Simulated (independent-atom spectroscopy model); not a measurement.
Simulated for a thin foil from relativistic binary-encounter-Bethe cross sections with tabulated yields, Coster-Kronig feeding and branching; no absorption or detector response. Only a fixed set of main lines is modelled (Kα, Kβ; from Sc Lℓ, Lη, Lα, Lβ1-4,6,15, Lγ1-3; from Gd Mα and Mβ, which are rough), and Siegbahn partners within 80 eV are merged at their weighted mean. Lines under 0.5 % are left out. Conditions: 200 keV beam, spectrum up to 20 keV.

Task: Which composition gives this spectrum?

```tsv
energy (keV)	relative intensity
1.582	2.2
1.649	0.83
1.740	23.1
1.806	56.3
1.836	0.64
1.872	24.2
1.943	3.3
2.307	100.0
2.464	6.2
14.142	32.9
15.832	5.2
16.085	0.67
```

In this model the signal per atom, relative to the largest, is 1.00 for the peak at 1.806, 0.821 for the peak at 1.740, 0.889 for the peak at 2.307.

A. Sr₂SiS₆
B. Sr₂SiS₄
C. Sr₃SiS₃
D. Sr₃Si₃S₄

Result: B. Assignments: 1.582 Sr Lℓ, 1.649 Sr Lη, 1.740 Si Kα1,2, 1.806 Sr Lα1,2, 1.836 Si Kβ1,3, 1.872 Sr Lβ1, 1.943 Sr Lβ3,4, 2.307 S Kα1,2, 2.464 S Kβ1,3, 14.142 Sr Kα1,2, 15.832 Sr Kβ1,3, 16.085 Sr Kβ2. Intensity over signal per atom gives Sr 56.3/1.00 ≈ 56, Si 23.1/0.821 ≈ 28, S 100.0/0.889 ≈ 110, in the ratio 2 : 1 : 4.
